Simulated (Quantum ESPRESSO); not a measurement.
Field gradients of SiS2 from PBE PAW (JTH datasets; density from pw.x of a modified build of Quantum ESPRESSO, gradients reconstructed from it by a script). The input of pw.x:

```
&CONTROL
  calculation = 'scf'
  prefix = 'x'
  pseudo_dir = './pseudo'
  outdir = './out'
  tprnfor = .true.
/
&SYSTEM
  ibrav = 0
  nat = 6
  ntyp = 2
  ecutwfc = 40
  ecutrho = 160
  occupations = 'fixed'
  nbnd = 20
/
&ELECTRONS
  conv_thr = 1e-11
/
ATOMIC_SPECIES
Si 28.085 Si.GGA_PBE-JTH.UPF
S 32.060 S.GGA_PBE-JTH.UPF
CELL_PARAMETERS angstrom
   -2.779615000000     2.779615000000     4.336980000000
    2.779615000000    -2.779615000000     4.336980000000
    2.779615000000     2.779615000000    -4.336980000000
ATOMIC_POSITIONS crystal
Si     0.750000000000     0.250000000000     0.500000000000
Si     0.000000000000    -0.000000000000     0.000000000000
S      0.092010000000     0.125000000000     0.467010000000
S      0.875000000000     0.342010000000     0.967010000000
S      0.657990000000     0.625000000000     0.532990000000
S      0.375000000000     0.907990000000     0.032990000000
K_POINTS automatic
6 6 6 0 0 0
```
The geometry is a computed Materials Project entry, not a measured one. It is SiS2 in I-42d; whether this form has been observed was not checked. Stability against distortions was not tested. Forces on the atoms reach 0.22 eV/Å at this level.

Vzz is the sum of three terms, each taken along its main axis: the smooth valence density, the ions (nucleus and frozen core) with the augmentation charges of all other spheres, and the all-electron minus smooth density in the atom's own sphere. The split hangs on the datasets.  Cores are frozen. Against all-electron runs on small test molecules, this scheme's |Vzz| missed by −6 % on Si, −3 % on S.

```json
[
 {"site": "Si (atoms 1, 2)", "smooth valence density": "0.070", "ions and other spheres": "-0.062", "own sphere": "(withheld)", "Vzz (a.u.)": "(withheld)"},
 {"site": "S (atoms 3, 4, 5, 6)", "smooth valence density": "0.054", "ions and other spheres": "-0.148", "own sphere": "(withheld)", "Vzz (a.u.)": "(withheld)"}
]
```

**Question.** Complete the blanks.

**Answer.** 
- Si (atoms 1, 2), own sphere: 0.068
- Si (atoms 1, 2), Vzz (a.u.): 0.076
- S (atoms 3, 4, 5, 6), own sphere: -1.265
- S (atoms 3, 4, 5, 6), Vzz (a.u.): -1.358
